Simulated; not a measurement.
AlP:
```
AlP
1.0
    3.82094     0.00000     0.00000
   -1.91047     3.30903     0.00000
    0.00000     0.00000     8.63262
Al P
3 3
Direct
  0.50000   0.00000   0.50000
  0.00000   0.50000   0.16667
  0.50000   0.50000   0.83333
  0.50000   0.00000   0.00000
  0.00000   0.50000   0.66667
  0.50000   0.50000   0.33333
```

Relaxed with PBEsol. Independent-particle spectrum: no excitons, no local fields, no scissors shift; 0.1 eV broadening; ε₁ of the summed bands alone.

Q: Tabulate the dielectric function from PBEsol (plane waves, PAW).

A: 

```
E (eV)  ε₁ xx  ε₂ xx   ε₁ zz  ε₂ zz
------  -----  -----  ------  -----
0.0     13.53   0.00   14.85   0.00
0.5     13.76   0.00   15.12   0.00
1.0     14.51   0.00   16.01   0.00
1.5     16.05   0.00   17.87   0.00
2.0     19.50   0.39   21.85   0.00
2.5     27.91   2.50   36.25   2.09
3.0     24.96  20.71   27.51  30.80
3.5     18.60  32.78   11.87  37.66
4.0     -6.27  31.85   -7.86  27.19
4.5     -8.27  17.81   -9.33  19.37
5.0     -7.41  12.23  -10.33  13.37
5.5     -6.35   9.92   -8.76   8.55
6.0     -6.73   7.37   -6.92   6.17
6.5     -5.61   5.84   -5.80   5.48
7.0     -5.12   4.54   -5.48   4.06
7.5     -4.25   3.60   -4.59   3.36
8.0     -4.16   3.30   -4.12   2.45
8.5     -3.83   2.41   -3.48   1.98
9.0     -3.28   1.77   -3.00   1.73
9.5     -2.78   1.34   -2.68   1.30
10.0    -2.38   1.03   -2.38   1.01
10.5    -1.97   0.86   -1.94   0.79
11.0    -1.66   0.78   -1.63   0.70
11.5    -1.45   0.65   -1.43   0.66
12.0    -1.22   0.57   -1.28   0.53
```

Q: From ε at 3.4 eV (xx: 20.96 + 30.92i), find n, k, the normal reflectivity and the absorption coefficient.

A: n = 5.40, k = 2.863, R = 56 %, α = 2kE/ħc = 990000 cm⁻¹.

With all bands, ε∞ without local fields is 13.6 (xx = yy), 14.9 (zz). DFPT, with local fields, gives 12.6 (xx = yy), 14.0 (zz).

Space group P6_222. The start of the workflow was typed in or built on a structure type; neither database checked (COD, Materials Project) lists it. It is not the phase usual at ambient conditions (space group No. 216). Symmetry was held in the PBEsol relaxation; of distortions, only those at the zone centre were tested.

Potentials: the earlier of the program's two PAW sets. The files were generated under PBE; for other functionals the program regenerates the frozen cores, and for LDA and PBEsol the local potential too.
